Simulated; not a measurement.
A relaxed structure of ZrN is spoiled in several ways and relaxed again each time (squeezed and stretched starts keep its symmetry, which their runs cannot lower; pressure is positive under compression). Calculation: PBEsol (plane waves to 420 eV, PAW, scalar-relativistic).

```cif
data_N4Zr4
_chemical_formula_sum 'N4 Zr4'
_space_group_name_H-M_alt 'Fm-3m'
_space_group_IT_number 225
_space_group_name_Hall '-F 4 2 3'
_cell_length_a 4.55217
_cell_length_b 4.55217
_cell_length_c 4.55217
_cell_angle_alpha 90.000
_cell_angle_beta 90.000
_cell_angle_gamma 90.000
loop_
_atom_site_label
_atom_site_type_symbol
_atom_site_symmetry_multiplicity
_atom_site_Wyckoff_symbol
_atom_site_fract_x
_atom_site_fract_y
_atom_site_fract_z
_atom_site_occupancy
N1 N 4 a 0.00000 0.00000 0.00000 1
Zr1 Zr 4 b 0.50000 0.50000 0.50000 1
```
(The calculation used a cell of 2 atoms; values per cell refer to that cell.)

```csv
change,first pressure (GPa),first V (Å³/atom),released (eV/atom),moves,outcome,final group,E − E(parent) (eV/atom)
"deformed by the Cartesian strain tensor (xx, yy, zz, yz, xz, xy) = (0.002, -0.007, 0.134, -0.074, -0.003, -0.091)",-15,13.13,0.48,12,returns to the parent,Fm-3m,0.00
stretched uniformly to 130 % of its volume,-40,15.33,0.55 to 0.56,7,returns to the parent,Fm-3m,0.00
```

First-step values come from each run's starting, coarser k-mesh (8×8×9, 8×8×8). Each cell has its own k-point mesh; energy differences are given only to the digits this allows. No spin polarisation in the result. The relaxed primitive cell holds an odd number of electrons. A magnetic state may lie lower.
